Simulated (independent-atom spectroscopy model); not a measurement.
# X-ray reflectivity of ZrN / GaN

Calculated: specular X-ray reflectivity by Parratt recursion with Névot-Croce roughness and Henke factors; no beam divergence or background; θ is the grazing angle of incidence, not 2θ. Photon energy 8047.8 eV; layers from the top.

```
layer  density (g/cm³)  thickness (nm)  roughness of its top (nm)
  ZrN             6.66            12.3                       0.48
  GaN             6.15       substrate                       0.41
```

(θ (°), log₁₀ R): (0.100, -0.01), (0.150, -0.02), (0.200, -0.03), (0.250, -0.04), (0.300, -0.07), (0.350, -0.34), (0.400, -0.79), (0.450, -1.27), (0.500, -1.66), (0.550, -1.87), (0.600, -1.97), (0.650, -2.10), (0.700, -2.30), (0.750, -2.53), (0.800, -2.74), (0.850, -2.85), (0.900, -2.89), (0.950, -2.95), (1.000, -3.07), (1.050, -3.23), (1.100, -3.42), (1.150, -3.56), (1.200, -3.62), (1.250, -3.64), (1.300, -3.68), (1.350, -3.78), (1.400, -3.94), (1.450, -4.11), (1.500, -4.23), (1.550, -4.27), (1.600, -4.27), (1.650, -4.31), (1.700, -4.41), (1.750, -4.56), (1.800, -4.73), (1.850, -4.85), (1.900, -4.88), (1.950, -4.88), (2.000, -4.91), (2.050, -5.00)

The reflectivity stays below one half from 0.35° on. Away from its ends the grid shows no minima deeper than 0.02 in log₁₀ R, and log₁₀ R is -5.0 at 2.05°.
